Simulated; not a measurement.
Starting cell, ScAg (CsCl type):

```yaml
crystal:
  lattice:
    - [6.67812, 0.00000, 0.00000]
    - [0.00000, 3.33906, 0.00000]
    - [0.00000, 0.00000, 3.33906]
  atoms:
    - { symbol: Sc, position: [0.25000, 0.50000, 0.50000] }
    - { symbol: Sc, position: [0.75000, 0.50000, 0.50000] }
    - { symbol: Ag, position: [0.00000, 0.00000, 0.00000] }
    - { symbol: Ag, position: [0.50000, 0.00000, 0.00000] }
```

A phonon eigenvector at X = (0.5, 0.0, 0.0) is frozen into this cell: atom i moves by Q times the vector below, so Q is the largest atomic displacement, in Å. The cell is held. It is one choice among 2 degenerate patterns. (q is in reciprocal vectors of the primitive cell; the cell shown is doubled to hold the pattern.)

```json
[
 {"atom": "Sc1", "x": "0.000", "y": "0.000", "z": "1.000"},
 {"atom": "Sc2", "x": "0.000", "y": "0.000", "z": "-1.000"}
]
```

Atoms not listed stay in place.

Calculation: LDA (plane waves to 420 eV, PAW, scalar-relativistic). k mesh 7×14×14 (Γ-centred), Fermi-Dirac smearing 0.05 eV. E stands for the smeared free energy. With partly filled bands, energies and forces of such displacements shift with the k mesh and the smearing. ScAg is run without spin polarisation. ScAg was relaxed with its symmetry unable to fall. ΔE is measured from the undisplaced structure. The last digit holds for this mesh only.

| Q (Å) | ΔE (meV/cell) |
|---|---|
| -0.1000 | 38.00 |
| -0.0833 | 26.35 |
| -0.0667 | 16.85 |
| -0.0500 | withheld |
| -0.0333 | 4.21 |
| -0.0167 | 1.05 |
| 0.0000 | 0.00 |
| 0.0167 | 1.05 |
| 0.0333 | 4.21 |
| 0.0500 | withheld |
| 0.0667 | 16.85 |
| 0.0833 | 26.35 |
| 0.1000 | 38.00 |

**Question.** Fit an even polynomial form (powers 2, 4) to the given rows and predict ΔE at Q = -0.0500.

**Answer.** Least squares on the 11 given rows: ΔE = (3784)·Q² + (1649)·Q⁴, in meV/cell with Q in Å; root-mean-square residual 0.011 meV/cell. At -0.0500 the fit gives 9.47 meV/cell; the calculation gives 9.47 meV/cell, the same to the digits shown. The quadratic term alone would give 9.46 meV/cell.

(For displaced atoms, the force is minus the slope of the energy, and its curvature is a force constant, which sets phonon frequencies.)
